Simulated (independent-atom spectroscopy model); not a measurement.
Simulated ion backscattering from a thin film (Rutherford cross sections with L'Ecuyer screening, mean atomic weights, no energy loss or resonances); ideal resolution, and atoms about as light as the ion give no peak. Conditions: 2 MeV ⁴He ions, scattering angle 170°.

Question: Which composition gives this spectrum?

```
energy (keV)  relative intensity
        1592                22.1
        1722                48.7
        1814               100.0
```

In this model the signal per atom, relative to the largest, is 0.221 for the peak at 1592, 0.487 for the peak at 1722, 1.00 for the peak at 1814.

A. DyGaPd
B. Dy₄Ga₁₂Pd
C. DyGa₂Pd
D. DyGaPd₂

Answer: A. Assignments: 1592 Ga, 1722 Pd, 1814 Dy. Intensity over signal per atom gives Ga 22.1/0.221 ≈ 100, Pd 48.7/0.487 ≈ 100, Dy 100.0/1.00 ≈ 100, in the ratio 1 : 1 : 1.
